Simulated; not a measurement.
Si₃Ge (P-4m2), relaxed with PBEsol (plane waves, PAW): a = b = 3.8811 Å, c = 5.4782 Å, α = β = γ = 90.00°.

- gap (eV): 0.25
- ΔH_f (eV/atom): 0.01
- B₀ by P(V) fit (GPa): 87.4
- K_Hill (GPa): 87.7
- G_Hill (GPa): 59.3
- electron conductivity mass (mₑ): 0.28
- Θ_D (K): 521

### Question
The same phase is relaxed and computed with r²SCAN in the same code. What are the cell and these values now?

### Answer
a = b = 3.8859 Å, c = 5.4883 Å, α = β = γ = 90.00°.

* **gap (eV)**: 0.56
* **ΔH_f (eV/atom)**: 0.01
* **B₀ by P(V) fit (GPa)**: 90.8
* **K_Hill (GPa)**: 91.0
* **G_Hill (GPa)**: 66.3
* **electron conductivity mass (mₑ)**: 0.29
* **Θ_D (K)**: 550

Typed or built starts, not in the databases checked: Si3Ge, P-4m2 (Si on 2g, Si on 1a, Ge on 1c). All cells were relaxed under the symmetry of their starts (and spin orders); stability against distortions was not tested throughout. Scalar-relativistic: spin–orbit coupling is off unless named, which matters more the heavier the elements.

Potentials: the earlier of the program's two PAW sets. The files were generated under PBE; for other functionals the program regenerates the frozen cores, and for LDA and PBEsol the local potential too.

The program is a plane-wave DFT code.

Formation energies count from the lowest solids of the elements computed at the same level, not from gases.
